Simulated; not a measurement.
# Formation energy of ThP (zincblende structure)

The computed numbers are results of LDA, scalar-relativistic (no spin polarisation) in a plane-wave PAW code at 420 eV, 8×8×8 k-mesh, Gaussian smearing of 0.05 eV; PAW files: the program's generated set soft_2.

The start was a prototype's sites filled with these elements. The Crystallography Open Database lists the compound in space group Fm-3m (rock salt), so this is a trial structure.

It takes space group F-43m (No. 216, cubic). The conventional cell has a = 6.339 Å, b = 6.339 Å, c = 6.339 Å, α = 90.00°, β = 90.00°, γ = 90.00°. Th (site symmetry -43m) is surrounded by 4 P at 2.74 Å. Around P (site symmetry -43m) lie 4 Th at 2.74 Å. (Neighbours are counted to 15 % beyond the shortest distance.)

The elements were computed in their standard states with the same datasets, cutoff and functional (metals past bismuth relaxed, though not below 94.5 % of their measured volumes, the rest of the way estimated from pressure and bulk modulus). Absolute energies hang on the potentials; compare differences alone.

Energy of the relaxed cell (2 atoms, smearing extrapolated to zero): -13599.583 eV. Elements, in eV/atom: Th -12872.385, P -725.959.

Problem. What is the formation energy?

Solution. [-13599.583 − (1 × -12872.385 + 1 × -725.959)] / 2 = -0.62 eV/atom, or -60 kJ per mole of atoms.

The value is for 0 K, without zero-point energy. A negative value shows stability against the elements alone, not against other compounds or structures.

With 17 valence electrons in the calculation's cell and no magnetic order, the bands, two electrons each, can't all be full or empty: band theory demands a metal. (Only strong correlation, outside this picture, could make a Mott insulator of it.) A formal count (Th⁴⁺, P³⁻) leaves 1 electron a formula unit beyond the anions' closed shells. It goes into the bands above the anion p states, which fits the metal found.

Scalar-relativistic only: spin–orbit splittings of the heavy atoms' levels are missing. Spin polarisation wasn't tried.

Cost: 5 of the runs behind this (LDA single point; inputs of 2 atoms) took 1.7 to 8.3 s of wall time each (median 1.7 s), on 4 threads of Arm Neoverse N1. Launch command: `dft run input.yaml --threads 4 --pin off --max-ram 4096MiB --backend cpu --events-out ev --progress --plain --runs-dir out`. The hosts were shared, and the program was a development build.
